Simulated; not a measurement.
Here is the system:

HfTe2:
```xyz
3
Lattice="3.9801 0.0000 0.0000 -1.9900 3.4468 0.0000 0.0000 0.0000 7.2006" Properties=species:S:1:pos:R:3 pbc="T T T"
Hf     0.0000     0.0000     0.0000
Te     0.0000     2.2979     1.7700
Te     1.9900     1.1489     5.4306
```

This is the PBE-relaxed structure.

Task: All from PBE (plane waves, PAW), unless another level is named. Give the electronic character.

Result: metallic (no gap).

Task: And the density of states at the Fermi level?

Result: 0.22 states/eV per atom (mean over ±0.08 eV).

Task: Predict the formation energy from the elements (no fitted shifts).

Result: -0.83 eV/atom.

Space group P-3m1 (CdI2 type). The first step of the workflow began from a Materials Project structure, measured or hypothetical; the Crystallography Open Database copy checked does not list it. Its standing as an ambient phase is unchecked. The cell was relaxed with PBE under the symmetry of its start; whether a distortion lowers the energy is not shown. The run is not spin-polarised. A crystal of weakly bound layers computed without a dispersion correction: the cell and the soft elastic constants depend strongly on that. The references are the lowest solids computed at this level, not always the standard phases. Scalar-relativistic: spin–orbit coupling is off unless named, which matters more the heavier the elements.

Potentials: the later of the program's two PAW sets.
